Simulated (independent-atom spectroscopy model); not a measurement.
**X-ray reflectivity of Au / Si**

Model calculation of the specular X-ray reflectivity by Parratt recursion with Névot-Croce roughness and Henke factors; no beam divergence or background; θ is the grazing angle of incidence, not 2θ. Photon energy 10000 eV; layers from the top.

```tsv
layer	density (g/cm³)	thickness (nm)	roughness of its top (nm)
Au	18.75	54.3	0.4
Si	2.33	substrate	0.12
```

(θ (°), log₁₀ R): (0.060, -0.01), (0.070, -0.01), (0.080, -0.01), (0.090, -0.01), (0.100, -0.02), (0.110, -0.02), (0.120, -0.02), (0.130, -0.02), (0.140, -0.02), (0.150, -0.02), (0.160, -0.03), (0.170, -0.03), (0.180, -0.03), (0.190, -0.03), (0.200, -0.03), (0.210, -0.04), (0.220, -0.04), (0.230, -0.04), (0.240, -0.04), (0.250, -0.05), (0.260, -0.05), (0.270, -0.05), (0.280, -0.05), (0.290, -0.06), (0.300, -0.06), (0.310, -0.07), (0.320, -0.07), (0.330, -0.08), (0.340, -0.08), (0.350, -0.09), (0.360, -0.09), (0.370, -0.10), (0.380, -0.11), (0.390, -0.13), (0.400, -0.15), (0.410, -0.17), (0.420, -0.21), (0.430, -0.27), (0.440, -0.37), (0.450, -0.50)

The reflectivity stays below one half from 0.44° on. Away from its ends the grid shows no minima deeper than 0.02 in log₁₀ R, and log₁₀ R is -0.5 at 0.45°.
